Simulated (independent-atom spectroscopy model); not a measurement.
Model calculation of the refractive index n = 1 − δ + i β from Henke atomic scattering factors, independent atoms; the tables cover 30 eV to 30 keV.

The intended calculation: FeAs₂, density 7.473 g/cm³, photon energy 4510.8 eV.

Task: This was typed. What does the program do?

```yaml
formula: FeAs2
density: 7.473   # g/cm3
photon_energy: 5   # eV
```

Result: It refuses the input: photon energy outside the tables. The typed 5 eV is below 30 eV. The sound input gives δ = 6.751e-05 and β = 5.032e-06.
